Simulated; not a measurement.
Si2BN in space group R3m (No. 160; B on 3a, N on 3a, Si on 3a, Si on 3a) at seven volumes, plane-wave PAW PBEsol, shape and atoms relaxed at each. One row is withheld.

```json
[
 {"V (Å³/atom)": "10.228", "P (GPa)": "13.83"},
 {"V (Å³/atom)": "10.566", "P (GPa)": "8.73"},
 {"V (Å³/atom)": "10.903", "P (GPa)": "4.12"},
 {"V (Å³/atom)": "11.240", "P (GPa)": "0.01"},
 {"V (Å³/atom)": "11.577", "P (GPa)": "-3.86"},
 {"V (Å³/atom)": "11.914", "P (GPa)": "-7.01"},
 {"V (Å³/atom)": "12.252", "P (GPa)": "?"}
]
```

### Question
Fit the shown pressures and predict the withheld one.

### Answer
Third-order Birch–Murnaghan: P = (3/2)B₀(x^(7/2) − x^(5/2))[1 + (3/4)(B′ − 4)(x − 1)] with x = (V₀/V)^(2/3). Least squares on the six rows gives V₀ = 11.237 Å³/atom, B₀ = 130.7 GPa, B′ = 2.60. At V = 12.252, x = 0.9440 and P = -10.07 GPa. The run itself gave -9.89 GPa.

The start of the workflow was typed in or built on a structure type; neither database checked (COD, Materials Project) lists it. Its standing as an ambient phase is unchecked. The PBEsol relaxation kept the symmetry of its start; its stability against distortions is not shown here.

Potentials: the earlier of the program's two PAW sets. The files were generated under PBE; for other functionals the program regenerates the frozen cores, and for LDA and PBEsol the local potential too.
